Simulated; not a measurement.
Here is the system:

Ti2AlN:
```cif
data_Al2N2Ti4
_chemical_formula_sum 'Ti4 Al2 N2'
_space_group_name_H-M_alt 'P63/mmc'
_space_group_IT_number 194
_space_group_name_Hall '-P 6c 2c'
_cell_length_a 2.96556
_cell_length_b 2.96556
_cell_length_c 13.52140
_cell_angle_alpha 90.000
_cell_angle_beta 90.000
_cell_angle_gamma 120.000
loop_
_atom_site_label
_atom_site_type_symbol
_atom_site_symmetry_multiplicity
_atom_site_Wyckoff_symbol
_atom_site_fract_x
_atom_site_fract_y
_atom_site_fract_z
_atom_site_occupancy
Ti1 Ti 4 f 0.33333 0.66667 0.08492 1
Al1 Al 2 d 0.66667 0.33333 0.25000 1
N1 N 2 a 0.00000 0.00000 0.00000 1
```

This is the PBEsol-relaxed structure.

Problem. All from PBEsol in a plane-wave PAW code, unless another level is named. Estimate the electronic character.

Solution. metallic (no gap).

Problem. And the density of states at the Fermi level?

Solution. 0.49 states/eV per atom (mean over ±0.08 eV).

Problem. And the formation energy from the elements (no fitted shifts)?

Solution. -1.28 eV/atom.

Space group P6_3/mmc. The workflow started from a Materials Project entry (that database holds measured and hypothetical structures alike); the Crystallography Open Database copy checked does not list it. Its standing as an ambient phase is unchecked. Symmetry was held in the PBEsol relaxation; of distortions, only those at the zone centre were tested. The run is not spin-polarised. The references are the lowest solids computed at this level, not always the standard phases (solids in place of the gases).

Potentials: the earlier of the program's two PAW sets. The files were generated under PBE; for other functionals the program regenerates the frozen cores, and for LDA and PBEsol the local potential too.
